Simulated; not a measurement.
Ga$_{2}$Pt:
```
Ga2Pt
1.0
    0.00000     3.00384     3.00384
    3.00384     0.00000     3.00384
    3.00384     3.00384     0.00000
Ga Pt
2 1
Direct
  0.75000   0.75000   0.75000
  0.25000   0.25000   0.25000
  0.00000   0.00000   0.00000
```

Relaxed with PBE. Special points in fractions of this cell's reciprocal vectors: Γ (0.000, 0.000, 0.000); X (0.500, 0.000, 0.500); U (0.625, 0.250, 0.625); K (0.375, 0.375, 0.750); L (0.500, 0.500, 0.500); W (0.500, 0.250, 0.750).

**Question.** List the band energies nearest the Fermi level at these points for PBE (plane waves, PAW).

**Answer.** In eV from the Fermi level; about four levels below and three above (degenerate sets whole), none deeper than 8.9 eV; points with the same levels are listed once.

```
k                                below                  above
-  -----------------------------------  ---------------------
Γ  -4.77 -4.77 -4.77 -3.16 -3.16 -0.11         5.00 5.00 5.00
X              -2.97 -2.76 -1.69 -1.69  1.66 4.16 10.09 10.09
U              -3.37 -2.84 -1.93 -0.61         2.58 6.01 7.46
L        -4.33 -4.33 -3.26 -3.06 -3.06         1.29 1.29 2.96
W              -2.89 -2.72 -2.72 -0.87         4.69 4.69 7.01
```

Space group Fm-3m (fluorite or antifluorite type). The first step of the workflow began from a Materials Project structure, measured or hypothetical; the Crystallography Open Database files this formula in space group No. 225, but the cells were not matched. Its standing as an ambient phase is unchecked. Symmetry was held in the PBE relaxation; its stability against distortions is not shown here. The run is not spin-polarised. Scalar-relativistic: spin–orbit coupling is off unless named, which matters more the heavier the elements.

Potentials: the later of the program's two PAW sets.
